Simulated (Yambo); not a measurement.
Material: a free-standing MoSe2 bilayer (symmetry P-3m1, slab cell 29.2 Å high); a = 3.282 Å, b = 3.282 Å, c = 29.200 Å, α = 90.00°, β = 90.00°, γ = 120.00° (6 atoms in the cell). Two neighbouring layers were cut from Materials Project entry mp-1634 and relaxed with PBE+D3(BJ) in a cell 29.2 Å high, with the Coulomb interaction truncated along z.

With PBE (stringent potentials; Quantum ESPRESSO, PseudoDojo norm-conserving, 104 Ry, scalar-relativistic), the gap between the mesh's edge points (Γ → (0.167, 0.167)) is 1.112 eV.

Question: Estimate the G0W0 gap between the same points from Yambo (6×6×1 Γ-centred k mesh, bands 39 to 225 and a 6 Ry block in the screening, 225 bands in G with the Bruneval-Gonze terminator, plasmon pole fitted at 27.2 eV, slab-truncated Coulomb interaction, stochastic integration of W near q = 0).

Answer: The correction is 0.342 eV, giving 1.454 eV, 1.3 times the PBE value.  Convergence of the G0W0 settings was not tested. Spin-orbit splittings are left out.
